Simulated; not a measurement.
In plane-wave PAW PBE, ZrSi in the orthorhombic phase (Cmcm; Zr on 4c, Si on 4c) relaxes to a = 3.773 Å, b = 9.960 Å, c = 3.770 Å. Its formation energy from the elements is -0.95 eV/atom, with no fitted shifts.

Electronic character: metallic (no gap).

The first step of the workflow began from a Materials Project structure, measured or hypothetical; the Crystallography Open Database files this formula in space group No. 63, but the cells were not matched. Its standing as an ambient phase is unchecked. The PBE relaxation kept the symmetry of its start; its stability against distortions is not shown here. No spin polarisation was allowed. The references are the lowest solids computed at this level, not always the standard phases. Scalar-relativistic: spin–orbit coupling is off unless named, which matters more the heavier the elements.

Potentials: the earlier of the program's two PAW sets.
